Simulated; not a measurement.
Calculated with an electronic-structure code: YbAl2Ge2, settings compared

Launch command:

```bash
dft run input.yaml --threads 1 --pin off --max-ram 2560MiB --backend cpu --events-out ev --progress --plain --runs-dir out
```

Input:

```yaml
crystal:
  lattice:
    - [2.160245, 3.758837, -0.070248]
    - [-1.988499, 3.659679, -0.094905]
    - [0.041627, -0.160975, 6.999005]
  atoms:
    - { symbol: Yb, position: [0.918677, 0.026147, 0.031669] }
    - { symbol: Ge, position: [0.28952, 0.36667, 0.702433] }
    - { symbol: Ge, position: [0.626706, 0.71395, 0.280634] }
    - { symbol: Al, position: [0.396768, 0.266918, 0.361868] }
    - { symbol: Al, position: [0.676033, 0.651468, 0.653261] }
kpoints:
  mp_grid: { grid: [5, 5, 3], shift: [0.5, 0.0, 0.5] }
magnetization:
  spin_polarized: true
scf:
  occupations: { method: fermi_dirac }
hamiltonian:
  pseudopotentials: { kind: paw }
  xc: pbe
basis:
  ecutwfc: 420
output:
  forces: true
  stress: true
  eigenvalues: true
```

Origin of the cell: a strained cell with displaced atoms, so it need not be a known compound.

The smearing width isn't typed, so it takes its default of 0.1 eV.

Output of this run (shortened):

```
Pseudopotentials: kind: paw
Pseudopotential: Yb, paw, valence charge 24, recommended cutoff 420 eV (normal), Yb.paw
Pseudopotential: Ge, paw, valence charge 14, recommended cutoff 420 eV (normal), Ge.paw
Pseudopotential: Al, paw, valence charge 3, recommended cutoff 420 eV (normal), Al.paw
Functional definition: PBE
  exchange = pbe_x(kappa = kappa, mu = beta*pi^2/3)
  correlation = pbe_c(beta = beta)
Crystal: 5 atoms, lattice volume = 107.587 Å³
Basis set: ecut = 420 eV, 2085 PW (Γ), exchange–correlation on 60×60×96 points (8 copies of the dense FFT grid, shifted against one another)
Bands: 35, of which v1, the nominal top of the filled ones, is band 29 counted from 1 (28 counted from 0)
Symmetry: 1 space group operations
Space group: P1 (ITA 1), of the structure as read, at distance tolerance 4.8e-5 Å
[… 7 lines left out …]
Initial density: superposition of atomic densities (chi_scale 0.1, normalization cell, long waves kept (reshape's long-wave potential 0.04 eV rms))
Functional: x = pbe(κ = 0.804, μ = 0.219515), c = pbe(β = 0.066725)
SCF iter   1: F=—  HF=-23460.421836 eV  Δρ=2.15e-2  dr2=2.20e0  dr2_m=0.00e0  M=0.000 μB ∫|m|=0.000 μB
SCF iter   2: F=—  HF=-23460.492366 eV  Δρ=3.63e-2  dr2=6.98e0  dr2_m=0.00e0  M=0.000 μB ∫|m|=0.000 μB  recentre
SCF iter   3: F=—  HF=-23460.346334 eV  Δρ=2.07e-2  dr2=1.94e0  dr2_m=0.00e0  M=0.000 μB ∫|m|=0.000 μB
SCF iter   4: F=—  HF=-23460.211900 eV  Δρ=1.57e-2  dr2=1.25e0  dr2_m=0.00e0  M=0.000 μB ∫|m|=0.000 μB
SCF iter   5: F=—  HF=-23454.364531 eV  Δρ=2.46e-1  dr2=6.09e1  dr2_m=1.75e1  M=5.789 μB ∫|m|=5.789 μB
[… 17 lines left out …]
SCF iter  23: F=—  HF=-23459.933968 eV  Δρ=2.28e-4  dr2=2.47e-4  dr2_m=0.00e0  M=0.000 μB ∫|m|=0.000 μB  defer=85
SCF iter  24: F=—  HF=-23459.933968 eV  Δρ=2.13e-4  dr2=2.18e-4  dr2_m=0.00e0  M=0.000 μB ∫|m|=0.000 μB  defer=85
SCF iter  25: F=—  HF=-23459.933961 eV  Δρ=1.39e-4  dr2=9.38e-5  dr2_m=0.00e0  M=0.000 μB ∫|m|=0.000 μB  defer=85
SCF iter  26: F=—  HF=-23459.933952 eV  Δρ=3.83e-5  dr2=6.74e-6  dr2_m=0.00e0  M=0.000 μB ∫|m|=0.000 μB  defer=85
SCF iter  27: F=-23459.933952 eV  HF=-23459.933952 eV  Δρ=1.58e-6  dr2=1.33e-8  dr2_m=0.00e0  M=0.000 μB ∫|m|=0.000 μB
SCF 1 converged in 27 iterations: F = -23459.933952 eV  dr2 = 1.33e-8
SCF converged after 27 iterations
Magnetization: 0.0000 μB (29.0000 up, 29.0000 down)
Absolute magnetization: 0.0000 μB (∫|ρ↑−ρ↓|)
Spin contamination: 0.0000 ħ² per cell (⟨S²⟩ above its minimum at these occupations)
Per-site moments (μB) at R_I (Å): [(0.0, 1.196420), (0.0, 0.947010), (0.0, 0.838774), (0.0, 0.838774), (0.0, 0.947010)]
Free energy (F): -23459.933952 eV
Harris-Foulkes:  -23459.933952 eV  (|F-HF|=1.10e-8)
Internal energy: -23459.823664 eV  (E = F + TS)
E sigma→0 (E₀):  -23459.878808 eV
Entropy (-TS):   -0.110287 eV (-22.057 meV/atom)
Fermi energy:    9.531481 eV
--- Per-component energies (eV) ---
  E_band       = -257.749257
  E_kinetic    = 630.122063
  E_local      = -12028.953652  (includes V_loc(G=0)·N_el)
  E_nonlocal   = 1404.769089
  E_hartree    = 5321.565812
  E_xc         = -397.537964
  E_vxc        = -395.236268  (∫ρ·V_xc dr)
  E_paw        = -12325.591770  (= ΣΔE_a)
  E_vpaw       = -511.580151  (= ΣTr[D̂ρ^β])
  E_aug_tail   = 0.000616  (compensation charges beyond the density's cutoff)
  E_ewald      = -6064.197857
  E_smearing   = -0.110287  (= −TS)
  Σ components = -23459.933952   (vs F -23459.933952, Δ=0.00e0)
--- Forces (eV/Å), atoms counted from 1 ---
  atom   1  Yb     0.459283     0.458602    -0.885278
  atom   2  Ge     1.477980     0.938069     2.208254
  atom   3  Ge     5.427114    -3.719676    -2.236274
  atom   4  Al    -5.641824     3.256100     1.111571
  atom   5  Al    -1.722551    -0.933096    -0.198292
  max |Σ_I F_I| component: 1.84e-5 eV/Å
--- Stress (GPa, compression-positive) ---
       13.647114      -7.591926      -5.269804
       -7.591926       6.018945       3.073715
       -5.269806       3.073714       4.448782
  P = ⅓ Tr σ = 8.0383 GPa (80.383 kbar)
```

The same input was run again with these changes:

1. `basis.ecutwfc` 420 → "400 eV"
2. `hamiltonian.xc` pbe → lda
3. `accuracy` default → high; `kpoints.mp_grid.grid` [5, 5, 3] → [6, 6, 4]; `hamiltonian.hubbard` default → { sites: [{ species: Yb, l: f, u_eff: 1.0 }], double_counting: fll }
4. `hamiltonian.hubbard` default → { sites: [{ species: Yb, l: f, u_eff: 4.0 }], double_counting: fll }

```
 run        end  SCF iterations  P (GPa)  max force component (eV/Å)  moment (μB)  ΔE(σ→0) (meV/atom)
base  converged              27     8.04                       5.642         0.00                   0
   1  converged              28     8.04                       5.642         0.00                0.53
   2  converged              29     3.30                       5.332         0.00                   –
   3  converged              39     8.22                       5.695         0.00                   –
   4  converged              21     8.83                       5.704         0.00                   –
```

Energies are compared only where functional, datasets, charge and starting cell are the same.

Caveats of the base run: f shells without a U or exact exchange are poorly placed; no spin-orbit coupling, though heavy elements are present; spin is on but no moment was typed; the given cell is far from equilibrium, with atoms too close or a volume far off; the k mesh is coarse if the cell is a metal.

Run 1: the cutoff lies below the datasets' advice.

The base run ran for 43 s on 1 thread of Intel(R) Xeon(R) Platinum 8488C (Sapphire Rapids), with other jobs on the host, peak memory 0.59 GiB, from the program's own first density.
